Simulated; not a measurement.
CaSi$_{2}$:
Space group R-3m, hexagonal axes (No. 166); a = b = 3.8211 Å, c = 29.4026 Å, α = β = 90.00°, γ = 120.00°

```csv
atom,site,symmetry,x,y,z
Ca,6c,3m,0.0000,0.0000,0.0796
Si,6c,3m,0.0000,0.0000,0.3470
Si,6c,3m,0.0000,0.0000,0.1831
```
(The calculation used a cell of 6 atoms; values per cell refer to that cell.)

Relaxed at zero pressure with plane-wave PAW LDA.

Q: The volume is lowered by 9 % and shape and atoms relax at that volume. What pressure results, and how do the axes share the change?

A: 7.7 GPa; a -2.3 %, b -2.3 %, c -4.6 %; the energy rises by 42 meV/atom.

Q: Give the new structure.

A: 
Space group R-3m, hexagonal axes (No. 166); a = 3.733 Å, b = 3.733 Å, c = 28.037 Å, α = 90.00°, β = 90.00°, γ = 120.00°

| atom | site | symmetry | x | y | z |
|---|---|---|---|---|---|
| Ca | 6c | 3m | 0.0000 | 0.0000 | 0.0787 |
| Si | 6c | 3m | 0.0000 | 0.0000 | 0.3469 |
| Si | 6c | 3m | 0.0000 | 0.0000 | 0.1839 |

The phase is kept; no other phase was compared at this pressure.

The workflow started from a Materials Project entry (that database holds measured and hypothetical structures alike); the Crystallography Open Database copy checked does not list it. COD files the formula under space group No. 164, so this cell is another polymorph or a model. Its standing as an ambient phase is unchecked. The LDA relaxation kept the symmetry of its start; of distortions, only those at the zone centre were tested.

Potentials: the later of the program's two PAW sets.
